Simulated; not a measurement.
Nb₂Co₃Si in space group P6_3/mmc (No. 194; Nb on 4f, Co on 6h, Si on 2a), DFT-r²SCAN with PAW potentials, all energies at zero smearing, with the estimated change up to a 700 eV cutoff added, with one set of potentials and settings (totals compare only within such a set). Cell of 12 atoms (4 Nb, 6 Co, 2 Si): -50326.264 eV.

| element | reference phase | E (eV/atom) |
|---|---|---|
| Nb | Im-3m, 1 atoms in the cell | -4563.6321 |
| Co | Fm-3m, 1 atoms in the cell, spin-polarised | -5131.5584 |
| Si | Fd-3m, 2 atoms in the cell | -639.0667 |

Formation energy per atom, worked out: (-50326.264 − 4×(-4563.6321) − 6×(-5131.5584) − 2×(-639.0667))/12 = -0.354 eV/atom (-34 kJ per mol of atoms), at 0 K, without zero-point energy or fitted corrections.

The workflow started from a Materials Project entry (that database holds measured and hypothetical structures alike); the Crystallography Open Database copy checked does not list it. Whether it is the stable phase at ambient conditions was not checked. The r²SCAN relaxation kept the symmetry of its start; its stability against distortions is not shown here. The run is not spin-polarised. The references are the lowest solids computed at this level, not always the standard phases.

Potentials: the later of the program's two PAW sets.
